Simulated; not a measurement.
How far is this BeH₂ from the hull?

The calculation used an electronic-structure code, DFT PBE, scalar-relativistic, plane waves, PAW. Settings: cutoff 420 eV, Γ-centred meshes spaced at most about 0.3 Å⁻¹, and about 0.25 Å⁻¹ or finer for metals (2π included), Gaussian smearing. No spin polarisation.

The zero of energy is the elements' standard structures at the same level (H₂ as a molecule); no fitted shifts are applied.

All energies are static (0 K, no zero-point motion). With hydrogen, zero-point motion can shift formation energies by some tens of meV/atom.

The competitors are the elements and 1 reference phase of this chemical system (from databases or known types: BeH2), relaxed at the same level; other known phases may be missing.

The candidate was reached from: Rb2S type (Fm-3m).

```xyz
3
Lattice="0.0000 1.9789 1.9789 1.9789 0.0000 1.9789 1.9789 1.9789 0.0000" Properties=species:S:1:pos:R:3 pbc="T T T"
Be    0.0000    0.0000    0.0000
H     0.9895    0.9895    0.9895
H     2.9684    2.9684    2.9684
```

Task: Where does it stand against these competitors?

Result: Not the lowest form: another structure of the same formula lies lower. Its formation energy is 0.454 eV/atom. The lowest competing phase at this composition is this:

```tsv
phase	space group	source	share of atoms	ΔE_f (eV/atom)
BeH2	Ibam (No. 72)	Materials Project	1.0000	-0.053
```

The candidate lies 0.51 eV/atom above this phase. The candidate matches no cell in the subsets of the Crystallography Open Database and the Materials Project at hand. A phase this far over the hull is unlikely to be made. It has the fluorite type.
